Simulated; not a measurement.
Relaxed CoPdO$_{2}$ (delafossite type, space group R-3m):

```
CELL_PARAMETERS angstrom
      1.43103     0.82621     5.94664
     -1.43103     0.82621     5.94664
      0.00000    -1.65241     5.94664
ATOMIC_POSITIONS crystal
  Pd 0.00000 0.00000 0.00000
  Co 0.50000 0.50000 0.50000
  O  0.11282 0.11282 0.11282
  O  0.88718 0.88718 0.88718
```

Scan: atom 4 (O, nearest neighbour Co at 1.911 Å; its periodic images, 2.9 Å or more away, move with it) is displaced along Cartesian x, direction (1.000, 0.000, 0.000) in Cartesian axes, by s. The other atoms stay.

Level of theory: PBE (plane waves to 420 eV, PAW, scalar-relativistic). k mesh 13×13×13 (Γ-centred), Fermi-Dirac smearing 0.05 eV. E stands for the smeared free energy. With partly filled bands, energies and forces of such displacements shift with the k mesh and the smearing. On this mesh the relaxed cell isn't quite at rest: it carries a pressure of 0.1 GPa (compression positive) at the zero of the scan. CoPdO2 is run without spin polarisation and with no Hubbard U. CoPdO2 was placed on the delafossite prototype; in this space group it isn't among the measured cells at hand, so whether it has been observed is unchecked. CoPdO2 was relaxed with its symmetry unable to fall. The PAW data are the program's earlier set. The zero of ΔE is the undisplaced structure. The last digit holds for this mesh only.

```csv
s (Å),ΔE (meV/cell)
-0.190,267.1
-0.152,171.1
-0.114,withheld
-0.076,42.8
-0.038,10.7
0.000,0.0
0.038,10.7
0.076,42.8
0.114,withheld
0.152,171.1
0.190,267.1
```

Fit an even polynomial form (powers 2, 4) to the given rows and predict ΔE at s = -0.114.

Least squares on the 9 given rows: ΔE = (7416)·s² + (-469.0)·s⁴, in meV/cell with s in Å; root-mean-square residual 0.01 meV/cell. At -0.114 the fit gives 96.3 meV/cell; the calculation gives 96.3 meV/cell, the same to the digits shown. The quadratic term alone would give 96.4 meV/cell.

(A displaced cell: forces are minus the slopes of the energy, force constants its curvatures, and phonons follow from these.)
